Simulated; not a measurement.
Al3Ga, before and after

Recipe of this trial structure of Al3Ga: random cell by space group and Wyckoff sites (P-6m2, No. 187). The dimensions are guesses.

start.cif

```cif
data_structure
_symmetry_space_group_name_H-M 'P 1'
_symmetry_Int_Tables_number 1
_cell_length_a 4.2437
_cell_length_b 4.2437
_cell_length_c 4.1086
_cell_angle_alpha 90.000
_cell_angle_beta 90.000
_cell_angle_gamma 120.000
_cell_volume 64.08
loop_
_atom_site_label
_atom_site_type_symbol
_atom_site_fract_x
_atom_site_fract_y
_atom_site_fract_z
_atom_site_occupancy
Al1 Al 0.16970 0.83030 0.50000 1
Al2 Al 0.16970 0.33940 0.50000 1
Al3 Al 0.66060 0.83030 0.50000 1
Ga1 Ga 0.66667 0.33333 0.50000 1
```

Level of theory: DFT PBE, scalar-relativistic, plane waves, PAW. Cutoff 420 eV, Gaussian smearing, Γ-centred meshes. Cell and atoms relax first on a coarse mesh and then on a finer one. In between, the cell is made exact in the group found at 0.06 Å. In metals the finer mesh still leaves noise of several meV/atom or more. The steps can't lower the symmetry of their start. No spin polarisation.

end.cif

```cif
data_structure
_symmetry_space_group_name_H-M 'P 1'
_symmetry_Int_Tables_number 1
_cell_length_a 5.5698
_cell_length_b 5.5698
_cell_length_c 2.7993
_cell_angle_alpha 90.000
_cell_angle_beta 90.000
_cell_angle_gamma 120.000
_cell_volume 75.21
loop_
_atom_site_label
_atom_site_type_symbol
_atom_site_fract_x
_atom_site_fract_y
_atom_site_fract_z
_atom_site_occupancy
Al1 Al 0.50000 0.50000 0.50000 1
Al2 Al 0.50000 0.00000 0.50000 1
Al3 Al 0.00000 0.50000 0.50000 1
Ga1 Ga 0.00000 0.00000 0.50000 1
```

The symmetry goes from P-6m2 (No. 187) to P6/mmm (No. 191). The volume per atom grows by 17.4 %, from 16.0 to 18.8 Å³. The shortest distance goes from 2.08 Å (Al–Al) to 2.78 Å (Al–Ga and Al–Al). The energy falls by about 2.9 eV/atom (the start's value is from the coarse mesh). The end is written in a standard setting, so origin, axes and order of atoms can differ from the start's.

```json
{
  "Volume per atom": "18.80 Å³",
  "Density": "3.33 g/cm³",
  "Energy over the elements": "+0.17 eV/atom",
  "Gap on the 12×12×16 mesh of the 4-atom cell": "0 eV (a metal)"
}
```

The zero of energy is the elements' standard structures at the same level; no fitted shifts are applied. A positive value: parting into the elements would lower its energy.

The last run used Gaussian smearing of 0.10 eV. A later test with randomly moved atoms led to a structure 147 meV/atom lower, so this end is a saddle point or a shallow minimum. In all, the 4 runs took 88 s on 1 thread of Intel(R) Xeon(R) 6975P-C (Granite Rapids) (shared host).
